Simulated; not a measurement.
According to DFT-PBE with PAW potentials, Al₂O₃ in the monoclinic phase (Cc; Pearson symbol mS20) relaxes to a = 9.824 Å, b = 5.530 Å, c = 5.698 Å, β = 122.9°. Al on 4a has 4 nearest neighbours from 1.71 Å (tetrahedral); O on 4a has 3 nearest neighbours from 1.81 Å (trigonal planar); O on 4a has 3 nearest neighbours from 1.80 Å (trigonal planar). Against the elements it lies at -277 kJ/mol of atoms, with no fitted shifts.

The Kohn–Sham gap is 3.92 eV (smallest direct gap 3.95 eV). The electron mass is 0.38, 0.46, 0.46 mₑ (principal values). The hole mass is 1.6, 2.2, 3.6 mₑ (principal values).

The start of the workflow was typed in or built on a structure type; neither database checked (COD, Materials Project) lists it. It is not the phase usual at ambient conditions (space group No. 167). The PBE relaxation kept the symmetry of its start; its stability against distortions is not shown here. The references are the lowest solids computed at this level, not always the standard phases (solids in place of the gases).

Potentials: the earlier of the program's two PAW sets.
